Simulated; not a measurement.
Input:

Input:
```yaml
crystal:
  lattice:
    - [5.6443093526, 0.0, 0.0]
    - [0.0, 5.6443093526, 0.0]
    - [0.0, 0.0, 32.0]
  periodic: [true, true, false]
  atoms:
    - { symbol: As, position: [0.0, 0.0, 0.5] }
    - { symbol: As, position: [0.5, 0.5, 0.5] }
    - { symbol: As, position: [0.1535085189, 0.6535085189, 0.5414216756] }
    - { symbol: As, position: [0.8464914811, 0.3464914811, 0.5414216756] }
    - { symbol: As, position: [0.3464914811, 0.1535085189, 0.4585783244] }
    - { symbol: As, position: [0.6535085189, 0.8464914811, 0.4585783244] }
kpoints:
  mp_grid: { grid: [12, 12, 1] }
hamiltonian:
  xc: r2scan
  dispersion: d4
  pseudopotentials: { kind: paw }
scf:
  occupations: { method: gaussian, width: 0.05 }
checkpoint: { read: metal.run }
output: { write_density: true, elf: true, volumetric_format: npy }
```

Output (shortened):

```
Pseudopotential: As, paw, valence charge 15
Functional definition: r2SCAN
Crystal: 6 atoms, lattice volume = 1019.463 Å³
Basis set: ecut = 500 eV, 25865 PW (Γ), exchange–correlation on 180×180×960 points (64 copies of the dense FFT grid, shifted against one another)
Bands: 54, of which v1, the nominal top of the filled ones, is band 45 counted from 1 (44 counted from 0)
Symmetry: 8 space group operations
Space group: P-421m (ITA 113), of the structure as read, at distance tolerance 1.0e-4 Å
k-points: 28 of 144
Stability of the state it starts from, as read at its close in the unpolarized treatment …
iter 1 solved again at ethr=1.56e-7 eV; its pass at ethr=3.10e-3 eV (dr2=1.40e-4 eV) is discarded
SCF iter   1: F=—  HF=-29185.636482 eV  |F-HF|=—  |Δ(HF+E_count)|=         —  Δρ=3.05e-7  dr2=1.09e-9  dr2_τ=1.17e-11  ethr=1.56e-7  ⟨swp⟩=6.2  Hψ=12674  notcnv=0
preconditioner: auto → LDOS
SCF iter   2: F=—  HF=-29185.636470 eV  |F-HF|=—  |Δ(HF+E_count)|=   1.15e-5  Δρ=3.54e-7  dr2=1.66e-9  dr2_τ=2.11e-11  ethr=1.21e-12  ⟨swp⟩=13.4  Hψ=7368  notcnv=0
SCF iter   3: F=-29185.636470 eV  HF=-29185.636470 eV  |F-HF|=5.09e-11  |Δ(HF+E_count)|=  1.86e-10  Δρ=1.64e-7  dr2=2.85e-10  dr2_τ=3.27e-12  ethr=1.21e-12  ⟨swp⟩=1.6  Hψ=4539  notcnv=0
SCF 1 converged in 3 iterations: F = -29185.636470 eV  dr2 = 2.85e-10
SCF converged after 3 iterations
Stability not checked: this state was not tested for a lower state beside it, because too few of the mixer's solves of this state at the end of the SCF gave a …
Free energy (F): -29185.636470 eV
Harris-Foulkes:  -29185.636470 eV  (|F-HF|=5.09e-11)
Internal energy: -29185.633010 eV  (E = F + TS)
E sigma→0 (E₀):  -29185.634740 eV
Entropy (-TS):   -0.003460 eV (-0.577 meV/atom)
Fermi energy:    -4.208235 eV
--- Per-component energies (eV) ---
  E_band       = -2831.739595
  E_kinetic    = 611.123354
  E_local      = -165430.504506  (includes V_loc(G=0)·N_el)
  E_nonlocal   = -4021.617502
  E_hartree    = 82578.510441
  E_xc         = -441.306447
  E_vxc        = -503.098315  (∫ρ·V_xc dr)
  E_paw        = -11082.103718  (= ΣΔE_a)
  E_vpaw       = 1327.179228  (= ΣTr[D̂ρ^β])
  E_aug_tail   = -0.000037  (compensation charges beyond the density's cutoff)
  E_vtau       = 28.160196  (kinetic-family band-sum trace: ∫τ·v_τ [+ j·A + Jᵃ·Aᵃ] dr)
  E_ewald      = 68609.435332
  E_disp       = -0.425480  (pairwise vdW)
  E_core_change = -8.744447  (= ΣΔE_core)
  E_smearing   = -0.003460  (= −TS)
  E_closure    = 0.000000  (closes the sum)
  Σ components = -29185.636470   (vs F -29185.636470, Δ=0.00e0)
  [band-id]    e_kinetic+e_local+e_nonlocal+2·e_hartree+e_vxc+e_vpaw+e_augmentation_tail+e_vtau = -2831.736700   (vs E_band -2831.739595, Δ=2.89e-3)
--- Band table (eV; the first three rows and the last of 28) ---
  k-point 0: bands = ["-41.9770", "-41.9719", "-41.9607", "-41.9607", "-41.9604", "-41.9582", "-41.9565", "-41.9565", "-41.9383", "-41.9372", "-41.5686", "-41.5652", "-41.5360", "-41.5360", "-41.5054", "-41.4962", "-41.4902", "-41.4902", "-41.4217", …
  k-point 1: bands = ["-41.9769", "-41.9720", "-41.9608", "-41.9606", "-41.9602", "-41.9582", "-41.9566", "-41.9565", "-41.9383", "-41.9372", "-41.5685", "-41.5652", "-41.5361", "-41.5361", "-41.5052", "-41.4962", "-41.4903", "-41.4902", "-41.4217", …
  k-point 2: bands = ["-41.9767", "-41.9724", "-41.9609", "-41.9604", "-41.9597", "-41.9584", "-41.9568", "-41.9566", "-41.9382", "-41.9372", "-41.5681", "-41.5652", "-41.5364", "-41.5364", "-41.5045", "-41.4964", "-41.4905", "-41.4903", "-41.4216", …
  k-point 27: bands = ["-41.9744", "-41.9744", "-41.9598", "-41.9598", "-41.9593", "-41.9593", "-41.9576", "-41.9576", "-41.9377", "-41.9377", "-41.5650", "-41.5650", "-41.5388", "-41.5388", "-41.4976", "-41.4976", "-41.4928", "-41.4928", "-41.4206", …
  the weakly bound empty levels are not read free of the cell's end (no_gap_told)
```

Cost: roughly 4 core-minutes on shared cores.

Space group P-42_1m. The layer was typed in or built on a layer type; whether it exists free-standing was not checked. Symmetry was held in the r²SCAN+D4 relaxation; its stability against distortions is not shown here. Spin–orbit coupling is left out wherever it is not named.

Potentials: the later of the program's two PAW sets.

The program is a plane-wave DFT code.
